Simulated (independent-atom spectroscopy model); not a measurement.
CrB₂: electron backscattering and penetration

Material: CrB₂, density 5.213 g/cm³ (from a cell in the Crystallography Open Database). Simulated by single-scattering Monte Carlo in a thick homogeneous target (6000 tracks per energy, so values carry statistical noise): Dirac partial-wave elastic cross sections of free atoms and continuous slowing down by the Joy-Luo formula, without straggling or secondary electrons. Tracks are followed down to 3 % of the beam energy or 100 eV, whichever is larger.

Beam tilt 60° from the normal.

```
beam (keV)  backscatter coefficient  mean exit energy / beam energy  depth holding 99 % of tracks (nm)  median deposition depth (nm)  radius holding 90 % of exits (nm)
         5                     0.40                            0.72                                150                            39                                100
         7                     0.42                            0.72                                260                            69                                180
        25                     0.42                            0.73                               2200                           610                               1600
```

Run: 0.94 s of CPU time on 1 thread of Intel(R) Xeon(R) Processor @ 2.60GHz (shared host), peak memory 0.87 GiB.
